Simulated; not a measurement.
Crystals of one structure type (rock salt) and one family of elements, relaxed and computed with plane-wave PAW HSE06.

```tsv
crystal	V (Å³/atom)	B₀ by P(V) fit (GPa)
MgO	9.27	167
BeS	12.23	115
CaO	13.81	?
SrO	17.11	92.5
MgS	17.52	80.1
MgTe	26.09	50.6
CaSe	26.23	50.7
```

Question: Fit a straight line to ln B₀ against ln V and predict the withheld value.

Answer: Least squares on the 6 shown rows: ln B₀ = -1.13 × ln V + (7.632), with a scatter of 5 %. For CaO this gives 106. The run itself gave 115, above the line by more than the typical scatter. SrO, one of the fitted rows, lies further above it still, so a miss of this size is not special to CaO.

Constructed cells (a structure type filled with these elements, in neither database checked): BeS, rock salt. Standing as an ambient phase not checked: MgTe, rock salt. All cells were relaxed under the symmetry of their starts (and spin orders); stability against distortions was not tested throughout. Spin–orbit coupling is left out wherever it is not named.

Potentials: the later of the program's two PAW sets.
